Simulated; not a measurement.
Co₂Si:
```
CELL_PARAMETERS angstrom
      4.80667     0.00000     0.00000
      0.00000     3.67122     0.00000
      0.00000     0.00000     6.97012
ATOMIC_POSITIONS crystal
  Co 0.82669 0.75000 0.56502
  Co 0.17331 0.25000 0.43498
  Co 0.67331 0.25000 0.06502
  Co 0.32669 0.75000 0.93498
  Co 0.53793 0.25000 0.71894
  Co 0.46207 0.75000 0.28106
  Co 0.96207 0.75000 0.21894
  Co 0.03793 0.25000 0.78106
  Si 0.19960 0.25000 0.10503
  Si 0.80040 0.75000 0.89497
  Si 0.30040 0.75000 0.60503
  Si 0.69960 0.25000 0.39497
```
The run started spin-polarised and ended ferromagnetic.

Relaxed with PBEsol. Special points in fractions of this cell's reciprocal vectors: Γ (0.000, 0.000, 0.000); X (0.500, 0.000, 0.000); S (0.500, 0.500, 0.000); Y (0.000, 0.500, 0.000); Z (0.000, 0.000, 0.500); U (0.500, 0.000, 0.500); R (0.500, 0.500, 0.500); T (0.000, 0.500, 0.500).

Task: List the band energies nearest the Fermi level at these points for PBEsol in a plane-wave PAW code.

Result: In eV from the Fermi level; about four levels below and three above (degenerate sets whole), none deeper than 8.9 eV; points with the same levels are listed once.

| k | below | above |
|---|---|---|
| Γ ↑ | -0.27 -0.18 -0.08 -0.04 | 0.41 0.87 1.68 |
| X ↑ | -0.29 -0.29 -0.06 -0.06 | 2.22 2.22 2.95 2.95 |
| S ↑ | -0.55 -0.55 -0.55 -0.55 | 0.21 0.21 0.21 0.21 |
| Y ↑ | -0.03 -0.03 -0.02 -0.02 | 1.81 1.81 2.24 2.24 |
| Z ↑ | -0.16 -0.16 -0.05 -0.05 | 0.55 0.55 1.18 1.18 |
| U ↑ | -0.39 -0.39 -0.05 -0.05 | 0.50 0.50 1.06 1.06 |
| R ↑ | -0.67 -0.67 -0.67 -0.67 | 0.25 0.25 0.25 0.25 |
| T ↑ | -0.42 -0.42 -0.08 -0.08 | 0.46 0.46 0.63 0.63 |
| Γ ↓ | -0.27 -0.25 -0.19 -0.04 | 0.18 0.29 0.30 |
| X ↓ | -0.11 -0.11 -0.03 -0.03 | 0.29 0.29 2.40 2.40 |
| S ↓ | -0.33 -0.33 -0.33 -0.33 | 0.48 0.48 0.48 0.48 |
| Y ↓ | -0.69 -0.69 -0.26 -0.26 | 0.28 0.28 0.31 0.31 |
| Z ↓ | -0.46 -0.46 -0.01 -0.01 | 0.15 0.15 0.19 0.19 |
| U ↓ | -0.22 -0.22 -0.21 -0.21 | 0.29 0.29 0.75 0.75 |
| R ↓ | -0.45 -0.45 -0.45 -0.45 | 0.54 0.54 0.54 0.54 |
| T ↓ | -0.65 -0.65 -0.17 -0.17 | 0.24 0.24 0.71 0.71 |

Space group Pnma. Symmetry was held in the PBEsol relaxation. The final state is ferromagnetic, the only order run, not a proven ground state.

Potentials: the later of the program's two PAW sets.
